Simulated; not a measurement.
Input file for the program:

Input:
```yaml
crystal:
  lattice:
    - [3.7036622043, 0.0, 0.0]
    - [0.0, 3.7036622043, 0.0]
    - [0.0, 0.0, 8.2376850618]
  atoms:
    - { symbol: Se, position: [0.0, 0.5, 0.6214510272] }
    - { symbol: Se, position: [0.5, 0.0, 0.3785489728] }
    - { symbol: Ge, position: [0.0, 0.0, 0.0] }
    - { symbol: Ge, position: [0.5, 0.5, 0.0] }
    - { symbol: Hf, position: [0.0, 0.5, 0.2603048426] }
    - { symbol: Hf, position: [0.5, 0.0, 0.7396951574] }
kpoints:
  mp_grid: { grid: [11, 11, 5] }
hamiltonian:
  xc: r2scan
  pseudopotentials: { kind: paw }
scf:
  occupations: { method: gaussian, width: 0.05 }
checkpoint: { read: metal.run }
output: { write_density: true, elf: true, volumetric_format: npy }
basis: { fft_grid_basis: typed }
```

Output (shortened):

```
Pseudopotential: Se, paw, valence charge 16
Pseudopotential: Ge, paw, valence charge 14
Pseudopotential: Hf, paw, valence charge 26
Functional definition: r2SCAN
Crystal: 6 atoms, lattice volume = 112.997 Å³
Basis set: ecut = 500 eV, 2887 PW (Γ), exchange–correlation on 120×120×256 points (64 copies of the dense FFT grid, shifted against one another)
Bands: 68, of which v1, the nominal top of the filled ones, is band 56 counted from 1 (55 counted from 0)
Symmetry: 16 space group operations
Space group: P4/nmm (ITA 129), of the structure as read, at distance tolerance 4.8e-5 Å
k-points: 63 of 605
Stability of the state it starts from, as read at its close in the unpolarized treatment …
iter 1 solved again at ethr=3.09e-8 eV; its pass at ethr=3.10e-3 eV (dr2=3.46e-5 eV) is discarded
SCF iter   1: F=—  HF=-51034.463966 eV  |F-HF|=—  |Δ(HF+E_count)|=         —  Δρ=2.36e-7  dr2=6.33e-11  dr2_τ=7.45e-12  ethr=3.09e-8  ⟨swp⟩=3.4  Hψ=25772  notcnv=0
preconditioner: auto → Resta (q_TF=auto, 2.724 Å⁻¹)
SCF iter   2: F=-51034.463965 eV  HF=-51034.463965 eV  |F-HF|=1.46e-11  |Δ(HF+E_count)|=   2.86e-8  Δρ=1.09e-7  dr2=8.36e-12  dr2_τ=6.80e-12  ethr=1.00e-12  ⟨swp⟩=6.1  Hψ=17242  notcnv=0
SCF 1 converged in 2 iterations: F = -51034.463965 eV  dr2 = 8.36e-12
SCF converged after 2 iterations
Free energy (F): -51034.463965 eV
Harris-Foulkes:  -51034.463965 eV  (|F-HF|=1.46e-11)
Internal energy: -51034.463514 eV  (E = F + TS)
E sigma→0 (E₀):  -51034.463740 eV
Entropy (-TS):   -0.000452 eV (-0.075 meV/atom)
Fermi energy:    16.401041 eV
--- Per-component energies (eV) ---
  E_band       = -860.208730
  E_kinetic    = 1309.963562
  E_local      = -18840.830017  (includes V_loc(G=0)·N_el)
  E_nonlocal   = -2849.772261
  E_hartree    = 8898.376813
  E_xc         = -904.913832
  E_vxc        = -937.858602  (∫ρ·V_xc dr)
  E_paw        = -21818.103326  (= ΣΔE_a)
  E_vpaw       = 2615.208427  (= ΣTr[D̂ρ^β])
  E_aug_tail   = -0.000396  (compensation charges beyond the density's cutoff)
  E_vtau       = 46.326828  (kinetic-family band-sum trace: ∫τ·v_τ [+ j·A + Jᵃ·Aᵃ] dr)
  E_ewald      = -16824.126027
  E_core_change = -5.058028  (= ΣΔE_core)
  E_smearing   = -0.000452  (= −TS)
  E_closure    =  0.000000  (closes the sum)
  Σ components = -51034.463965   (vs F -51034.463965, Δ=0.00e0)
  [band-id]    e_kinetic+e_local+e_nonlocal+2·e_hartree+e_vxc+e_vpaw+e_augmentation_tail+e_vtau = -860.208835   (vs E_band -860.208730, Δ=-1.05e-4)
--- Band table (eV; the first three rows and the last of 63) ---
  k-point 0: bands = ["-48.5328", "-48.5327", "-33.0056", "-33.0033", "-32.9974", "-32.9961", "-32.9831", "-32.9831", "-32.9804", "-32.9804", "-32.9783", "-32.9766", "-16.5306", "-16.5130", "-16.5130", "-16.5118", "-16.5118", "-16.5103", "-9.0992", "-8.9833", …
  k-point 1: bands = ["-48.5328", "-48.5327", "-33.0056", "-33.0033", "-32.9974", "-32.9961", "-32.9831", "-32.9831", "-32.9804", "-32.9804", "-32.9783", "-32.9766", "-16.5289", "-16.5132", "-16.5132", "-16.5121", "-16.5117", "-16.5117", "-9.0992", "-8.9833", …
  k-point 2: bands = ["-48.5328", "-48.5327", "-33.0056", "-33.0033", "-32.9974", "-32.9961", "-32.9831", "-32.9831", "-32.9804", "-32.9804", "-32.9783", "-32.9766", "-16.5246", "-16.5165", "-16.5134", "-16.5134", "-16.5115", "-16.5115", "-9.0992", "-8.9834", …
  k-point 62: bands = ["-48.5279", "-48.5279", "-33.0048", "-33.0048", "-32.9951", "-32.9951", "-32.9837", "-32.9836", "-32.9803", "-32.9803", "-32.9769", "-32.9768", "-16.5988", "-16.5985", "-16.5972", "-16.5969", "-16.4970", "-16.4968", "-8.9663", …
```

Cost: about 50 core-seconds (a rough figure) on shared cores.

The workflow started from an entry of the Crystallography Open Database (COD). Whether it is the stable phase at ambient conditions was not checked. The cell keeps a stress of up to 0.3 GPa. Symmetry was held in the r²SCAN relaxation; whether a distortion lowers the energy is not shown. No spin polarisation was allowed. A small band overlap can be real or an error of a semilocal functional. Scalar-relativistic: spin–orbit coupling is off unless named, which matters more the heavier the elements.

Potentials: the later of the program's two PAW sets.

The program is a plane-wave DFT code.
